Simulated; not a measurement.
SnSe, in the lowest among the structures calculated here: Pnma (No. 62), oP8, AFLOW prototype AB_oP8_62_c_c (B29, as in SnS); a = 11.6846 Å, b = 4.1244 Å, c = 4.6985 Å, α = β = γ = 90.00°; Sn 4c (0.380, 0.250, 0.124); Se 4c (0.148, 0.250, 0.012). Method: r2SCAN (plane waves to 500 eV, PAW, scalar-relativistic). Element references, the lowest calculated here: Sn (Fd-3m), Se (P3₁21).

Q: What is the computed formation energy of this Pnma form of SnSe from the elements (r2SCAN)?

A: -0.45 eV/atom.

Static energies, no anion corrections, no zero-point energy. Values are rounded to 0.01 eV/atom. Spin-orbit coupling is missing from these energies, which matters for elements this heavy. The compounds carry no spin polarisation.
